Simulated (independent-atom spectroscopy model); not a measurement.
**X-ray reflectivity of SnO₂ / SrTiO₃**

Calculated: specular X-ray reflectivity by Parratt recursion with Névot-Croce roughness and Henke factors; no beam divergence or background; θ is the grazing angle of incidence, not 2θ. Photon energy 8047.8 eV; layers from the top.

```csv
layer,density (g/cm³),thickness (nm),roughness of its top (nm)
SnO₂,6.01,51.4,0.89
SrTiO₃,5.12,substrate,0.92
```

(θ (°), log₁₀ R): (0.070, -0.02), (0.090, -0.02), (0.110, -0.03), (0.130, -0.03), (0.150, -0.04), (0.170, -0.05), (0.190, -0.05), (0.210, -0.06), (0.230, -0.07), (0.250, -0.09), (0.270, -0.10), (0.290, -0.13), (0.310, -0.18), (0.330, -0.32), (0.350, -0.61), (0.370, -0.87), (0.390, -1.04), (0.410, -1.22), (0.430, -1.41), (0.450, -1.46), (0.470, -1.65), (0.490, -1.78), (0.510, -1.80), (0.530, -1.95), (0.550, -2.11), (0.570, -2.11), (0.590, -2.19), (0.610, -2.37), (0.630, -2.43), (0.650, -2.43), (0.670, -2.55), (0.690, -2.71), (0.710, -2.72), (0.730, -2.73), (0.750, -2.88), (0.770, -3.01), (0.790, -2.99), (0.810, -3.02), (0.830, -3.17), (0.850, -3.29)

The reflectivity stays below one half from 0.33° on. Away from its ends the grid shows 1 minimum deeper than 0.02 in log₁₀ R, and log₁₀ R is -3.3 at 0.85°.
